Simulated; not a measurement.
The calculation used an electronic-structure code, DFT PBE, scalar-relativistic, plane waves, PAW. Cutoff 420 eV, Γ-centred meshes of about 0.25 Å⁻¹ or finer for metals and 0.3 Å⁻¹ for insulators (2π included), Gaussian smearing. No spin polarisation.

A search for Sn2GeO3 relaxed 24 candidates briefly (structure types from databases with the species swapped, cells proposed by chemical analogy and random cells on Wyckoff sites, of up to 12 atoms; 4 more gave no result) and refined the best few, then tested the leader with random kicks.

Formation energies are uncorrected and refer to the elements' standard structures at the same level (O₂ as a molecule). The references include grey tin.

Q: What did the search find?

A: Space group Pmn2_1 (No. 31), orthorhombic, a = 3.495 Å, b = 14.874 Å, c = 4.191 Å. Sn on its first site is surrounded by 4 O at 2.20–2.32 Å; Sn on its second site is surrounded by 4 O at 2.20–2.32 Å; Ge is surrounded by 1 O at 1.90 Å and 2 O at 2.07 Å; O on its first site is surrounded by 4 Sn at 2.20–2.32 Å and 4 O at 2.75 Å; around O on its second site lie 4 Sn at 2.20–2.32 Å and 4 O at 2.75 Å; 1 more site not described. It came from a cell proposed by chemical analogy (P4/nmm), after a further fall when its atoms were moved at random. Its energy over the elements is −1.189 eV/atom, and it has a gap of 0.95 eV on the mesh. Its phonons weren't computed. With its atoms moved at random it came back.

```yaml
crystal:
  lattice:
    - [3.49530, 0.00000, 0.00000]
    - [0.00000, 14.87424, 0.00000]
    - [0.00000, 0.00000, 4.19135]
  atoms:
    - { symbol: Sn, position: [0.50000, 0.09677, 0.00689] }
    - { symbol: Sn, position: [0.00000, 0.25284, 0.50784] }
    - { symbol: Sn, position: [0.00000, 0.90323, 0.50689] }
    - { symbol: Sn, position: [0.50000, 0.74716, 0.00784] }
    - { symbol: Ge, position: [0.50000, 0.43222, 0.92737] }
    - { symbol: Ge, position: [0.00000, 0.56778, 0.42737] }
    - { symbol: O, position: [0.50000, 0.16328, 0.50683] }
    - { symbol: O, position: [0.00000, 0.18621, 0.00642] }
    - { symbol: O, position: [0.50000, 0.50090, 0.54463] }
    - { symbol: O, position: [0.00000, 0.49910, 0.04463] }
    - { symbol: O, position: [0.00000, 0.83672, 0.00683] }
    - { symbol: O, position: [0.50000, 0.81379, 0.50642] }
```

It is the lowest that this search found, not a proven ground state; larger cells weren't tried, and a mixture of other phases may lie lower. No dispersion correction is applied, so the spacing and binding between layers, chains or molecules are poorly described. Kohn–Sham gaps at this level usually fall short of measured ones. The runs of the search kept here took about 260 CPU minutes on Intel(R) Xeon(R) Processor @ 2.70GHz, a shared host. Some candidate types were left out of the draw beforehand, so a known form may be missing.
